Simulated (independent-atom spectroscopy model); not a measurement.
## Ion backscattering of K₂NaBiBr₆

Material: K₂NaBiBr₆, density 3.451 g/cm³ (from a DFT-relaxed cell). Calculated for a thin film: kinematic factor at the mean atomic weight, Rutherford cross section in the laboratory frame with L'Ecuyer screening, area = atoms × cross section. Energy loss, isotope splitting and nuclear resonances are left out, resolution is ideal, and atoms about as light as the ion give no peak.

Conditions: 3 MeV ⁷Li ions, scattering angle 150°.

```tsv
energy (keV)	assignment	relative intensity	kinematic factor	cross section (b/sr)
923	Na	1.4	0.3077	0.152
1524	K	9.4	0.5079	0.506
2160	Br	100.0	0.7199	1.79
2647	Bi	93.6	0.8822	10.0
```

Question: How do the shares of the listed intensity compare with the atomic fractions?

Answer: Br: 48.9 % of the intensity, 60.0 % of the atoms; Bi: 45.8 % of the intensity, 10.0 % of the atoms; K: 4.6 % of the intensity, 20.0 % of the atoms; Na: 0.7 % of the intensity, 10.0 % of the atoms. The Rutherford cross section grows roughly as Z².
